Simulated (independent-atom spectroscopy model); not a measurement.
**X-ray reflectivity of WO₃ / La / Si₃N₄ / Cr / SiO₂**

Calculated: specular X-ray reflectivity by Parratt recursion with Névot-Croce roughness and Henke factors; no beam divergence or background; θ is the grazing angle of incidence, not 2θ. Photon energy 8047.8 eV; layers from the top.

```csv
layer,density (g/cm³),thickness (nm),roughness of its top (nm)
WO₃,6.49,3.8,0.99
La,5.49,24.3,0.36
Si₃N₄,2.83,26.6,0.47
Cr,6.26,23.2,0.34
SiO₂,2.2,substrate,0.66
```

| θ (°) | log₁₀ R |
| --- | --- |
| 0.06 | -0.01 |
| 0.07 | -0.02 |
| 0.08 | -0.02 |
| 0.09 | -0.02 |
| 0.1 | -0.02 |
| 0.11 | -0.03 |
| 0.12 | -0.03 |
| 0.13 | -0.03 |
| 0.14 | -0.04 |
| 0.15 | -0.04 |
| 0.16 | -0.04 |
| 0.17 | -0.05 |
| 0.18 | -0.05 |
| 0.19 | -0.06 |
| 0.2 | -0.07 |
| 0.21 | -0.07 |
| 0.22 | -0.08 |
| 0.23 | -0.09 |
| 0.24 | -0.10 |
| 0.25 | -0.12 |
| 0.26 | -0.14 |
| 0.27 | -0.15 |
| 0.28 | -0.18 |
| 0.29 | -0.23 |
| 0.3 | -0.30 |
| 0.31 | -0.39 |
| 0.32 | -0.42 |
| 0.33 | -0.52 |
| 0.34 | -0.85 |
| 0.35 | -0.94 |
| 0.36 | -0.74 |
| 0.37 | -0.74 |
| 0.38 | -0.90 |
| 0.39 | -1.07 |
| 0.4 | -1.18 |
| 0.41 | -1.26 |
| 0.42 | -1.17 |
| 0.43 | -1.12 |
| 0.44 | -1.30 |
| 0.45 | -1.84 |

The reflectivity stays below one half from 0.3° on. Away from its ends the grid shows 2 minima deeper than 0.02 in log₁₀ R, and log₁₀ R is -1.8 at 0.45°.
